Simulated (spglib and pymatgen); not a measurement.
# Zn₃N₂: a form to analyse

An unreduced description of a crystal follows.

```cif
data_N16Zn24
_chemical_formula_sum 'N16 Zn24'
_space_group_name_H-M_alt 'P 1'
_space_group_IT_number 1
_cell_length_a 13.76229
_cell_length_b 16.13772
_cell_length_c 8.42764
_cell_angle_alpha 121.482
_cell_angle_beta 144.736
_cell_angle_gamma 31.482
loop_
_space_group_symop_operation_xyz
  'x, y, z'
loop_
_atom_site_label
_atom_site_type_symbol
_atom_site_fract_x
_atom_site_fract_y
_atom_site_fract_z
_atom_site_occupancy
N1 N 0.37876 0.60686 0.58075 1
N2 N 0.08700 0.62774 0.55987 1
N3 N 0.35788 0.87774 0.80987 1
N4 N 0.89964 0.83598 0.85163 1
N5 N 0.08700 0.12774 0.05987 1
N6 N 0.87876 0.60686 0.58075 1
N7 N 0.85788 0.37774 0.30987 1
N8 N 0.60788 0.85686 0.78899 1
N9 N 0.39964 0.33598 0.35163 1
N10 N 0.87876 0.10686 0.08075 1
N11 N 0.14964 0.35686 0.37251 1
N12 N 0.67052 0.08598 0.10163 1
N13 N 0.64964 0.35686 0.37251 1
N14 N 0.10788 0.85686 0.78899 1
N15 N 0.37876 0.10686 0.08075 1
N16 N 0.67052 0.58598 0.60163 1
Zn1 Zn 0.38335 0.37866 0.60943 1
Zn2 Zn 0.20334 0.83047 0.65304 1
Zn3 Zn 0.65514 0.08277 0.80894 1
Zn4 Zn 0.37875 0.63096 0.35713 1
Zn5 Zn 0.55877 0.65505 0.28486 1
Zn6 Zn 0.80647 0.15505 0.28026 1
Zn7 Zn 0.89827 0.35915 0.07616 1
Zn8 Zn 0.57827 0.13096 0.25617 1
Zn9 Zn 0.55418 0.38325 0.50846 1
Zn10 Zn 0.95104 0.58277 0.90074 1
Zn11 Zn 0.85925 0.85457 0.08534 1
Zn12 Zn 0.65057 0.85915 0.08076 1
Zn13 Zn 0.95105 0.05867 0.88124 1
Zn14 Zn 0.10695 0.35457 0.08074 1
Zn15 Zn 0.80648 0.63095 0.26076 1
Zn16 Zn 0.85008 0.88325 0.60026 1
Zn17 Zn 0.58287 0.87866 0.50847 1
Zn18 Zn 0.10238 0.13095 0.35256 1
Zn19 Zn 0.19875 0.55867 0.87664 1
Zn20 Zn 0.90744 0.33047 0.56124 1
Zn21 Zn 0.17465 0.33506 0.65303 1
Zn22 Zn 0.17925 0.08276 0.90533 1
Zn23 Zn 0.37877 0.58276 0.80437 1
Zn24 Zn 0.37417 0.83506 0.55207 1
```

Find the space group, the conventional cell and the occupied Wyckoff positions.

Cubic, point group m-3, Pearson symbol cI80, anti-bixbyite structure; the primitive cell holds 40 atoms. Sites, in one of the equivalent choices of origin:

Space group Ia-3 (No. 206); a = b = c = 9.7314 Å, α = β = γ = 90.00°

```json
[
 {"atom": "Zn", "site": "48e", "symmetry": "1", "x": "0.1020", "y": "0.3498", "z": "0.1261"},
 {"atom": "N", "site": "24d", "symmetry": "2..", "x": "0.0000", "y": "0.2500", "z": "0.4791"},
 {"atom": "N", "site": "8b", "symmetry": ".-3.", "x": "0.2500", "y": "0.2500", "z": "0.2500"}
]
```

The structure is the DFT-relaxed one (GGA, GGA+U or r2SCAN) of Materials Project entry mp-9460. Analysis: spglib and pymatgen, 0.01 Å.
